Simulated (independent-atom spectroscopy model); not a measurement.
**Angle-resolved photoemission from 1.7 nm CoSi₂ on SiO₂**

Simulated: angle-resolved photoelectron peak ratio of a uniform film on a substrate, with effective attenuation lengths from TPP-2M inelastic mean free paths (nominal band gaps) corrected for elastic scattering by the single-scattering albedo, Dirac-Hartree-Slater cross sections, magic-angle geometry in the dipole approximation. Angles are from the surface normal. Film CoSi₂ (4.89 g/cm³) on SiO₂ (2.2 g/cm³), photon energy 9251.7 eV, peaks Co 1s (film) and O 1s (substrate).

Attenuation lengths: 2.37 nm for the film peak in the film, 10.9 nm for the substrate peak in the film and 17.5 nm in the substrate.

The ratio is R = R∞·[1 − exp(−d/(L_f cos θ))]/exp(−d/(L_s cos θ)), with L_f and L_s the first two lengths and R∞ = 8.546 the ratio of the bulk signals, which holds the third.

| emission angle (°) | film/substrate ratio |
| --- | --- |
| 0 | 5.11 |
| 10 | 5.17 |
| 20 | 5.38 |
| 30 | 5.76 |
| 40 | 6.36 |
| 45 | 6.79 |
| 50 | 7.32 |
| 55 | 8.00 |
